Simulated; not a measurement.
Relaxed-ion elastic tensor of MoP (CsCl type, space group No. 221) in GPa (Voigt order), plane-wave PAW PBEsol; density 8.01 g/cm³, 13.16 Å³ per atom.

```
484  141  141  0.0  0.0  0.0
141  484  141  0.0  0.0  0.0
141  141  484  0.0  0.0  0.0
0.0  0.0  0.0  128  0.0  0.0
0.0  0.0  0.0  0.0  128  0.0
0.0  0.0  0.0  0.0  0.0  128
```

Question: Is the crystal mechanically stable?

Answer: Yes: the smallest eigenvalue of C is 128 GPa.

Question: Work out the Voigt, Reuss and Hill averages.

Answer: K_V = 255, K_R = 255, K_H = 255; G_V = 146, G_R = 143, G_H = 144 GPa.

Question: Give Young's modulus, Poisson's ratio, Pugh's ratio and the universal anisotropy index.

Answer: E = 9KG/(3K + G) = 364 GPa; ν = 0.26; K/G = 1.77 (near the Pugh limit of 1.75, no verdict); A_U = 5G_V/G_R + K_V/K_R − 6 = 0.10.

Question: Estimate the sound speeds and the Debye temperature.

Answer: v_l = √((K + 4G/3)/ρ) = 7470 m/s, v_t = √(G/ρ) = 4240 m/s, mean 4710 m/s; Θ = (h/k)(3n/4πV)^(1/3) v_m = 595 K.

Question: Give the Zener ratio and Young's modulus along [100], [110] and [111].

Answer: A = 2C44/(C11 − C12) = 0.75; 1/E = S11 − 2(S11 − S12 − S44/2)Γ with Γ = 0, 1/4, 1/3 gives 420, 348, 329 GPa.

Question: Solve the Christoffel equation for the three sound speeds along [100], [110], [111].

Answer: Eigenvalues of C_ijkl n_j n_l equal ρv². In km/s, slowest first: [100] 4.00, 4.00, 7.77; [110] 4.00, 4.63, 7.42; [111] 4.43, 4.43, 7.29.

Space group Pm-3m (CsCl type). A made-up cell: these elements were put on the sites of a structure type; neither database checked (COD, Materials Project) lists it. COD files the formula under space group No. 187, so this cell is another polymorph or a model. Its standing as an ambient phase is unchecked. The cell was relaxed with PBEsol under the symmetry of its start; of distortions, only those at the zone centre were tested. The run is not spin-polarised. As this level gives no gap, shear constants depend on the k-mesh and smearing (Fermi–Dirac, 0.1 eV here).

Potentials: the earlier of the program's two PAW sets. The files were generated under PBE; for other functionals the program regenerates the frozen cores, and for LDA and PBEsol the local potential too.
